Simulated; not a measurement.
How far is this InSb₅ from the hull?

Computed with DFT PBE, scalar-relativistic, plane waves, PAW. All cells share a 420 eV cutoff and Γ-centred k meshes spaced at most about 0.3 Å⁻¹ (about 0.25 or finer for metals, 2π included). No spin polarisation.

Formation energies are uncorrected and refer to the elements' standard structures at the same level.

All energies are static (0 K, no zero-point motion). Weakly bound directions are ill-defined at this level, which has no dispersion term (InSb5 P4/mmm). These runs have no spin–orbit coupling, which can matter for Sb.

The competitors are the elements and 5 reference phases of this chemical system (from databases or known types: In2Sb, In3Sb, In5Sb3, InSb, InSb3), relaxed at the same level; other known phases may be missing.

The candidate was reached from: Hf5Pb type (P4/mmm).

```
CELL_PARAMETERS angstrom
3.16157 0.00000 0.00000
0.00000 3.16157 0.00000
0.00000 0.00000 16.96639
ATOMIC_POSITIONS crystal
In 0.50000 0.50000 0.00000
Sb 0.50000 0.50000 0.34194
Sb 0.50000 0.50000 0.65806
Sb 0.00000 0.00000 0.16446
Sb 0.00000 0.00000 0.83554
Sb 0.00000 0.00000 0.50000
```

The lowest competing mixture at this composition:

```
phase      space group   source  share of atoms  ΔE_f (eV/atom)
   Sb                -  element          0.6667         -0.0015
 InSb  F-43m (No. 216)      COD          0.3333          -0.128
```

The lowest database cell of Sb (-0.0015) lies slightly below the reference, hence the non-zero entry.

**Question.** What are the hull's energy here, the candidate's formation energy and its margin?

**Answer.** The hull lies at -0.044 eV/atom, the weighted sum of the last column. The candidate has 0.236 eV/atom, which is 0.28 eV/atom above it. The candidate matches no cell in the subsets of the Crystallography Open Database and the Materials Project at hand. A phase this far over the hull is unlikely to be made.
